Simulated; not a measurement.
According to r²SCAN in a plane-wave PAW code, Si in the orthorhombic phase (Cmcm; Si on 8f, Si on 8f, Si on 8f) relaxes to a = 3.831 Å, b = 10.718 Å, c = 12.684 Å. Si on 8f has 4 nearest neighbours from 2.35 Å (tetrahedral).

The Kohn–Sham gap is 0.70 eV (indirect). The screened hybrid HSE06 puts the gap at 1.04 eV. The electron mass is 0.13, 0.36, 3.3 mₑ (principal values). The hole mass is 0.14, 0.41, 1.9 mₑ (principal values).

An equation-of-state fit gives a bulk modulus of 834 kbar. The elastic constants imply a Debye temperature near 584 K. The phonon dispersion is stable (no imaginary branch). The highest mode at Γ lies at 536 cm⁻¹.

The workflow started from a Materials Project entry (that database holds measured and hypothetical structures alike); the Crystallography Open Database copy checked does not list it. It is not the phase usual at ambient conditions (space group No. 227). The r²SCAN relaxation kept the symmetry of its start.

Potentials: the earlier of the program's two PAW sets. The files were generated under PBE; for other functionals the program regenerates the frozen cores, and for LDA and PBEsol the local potential too.
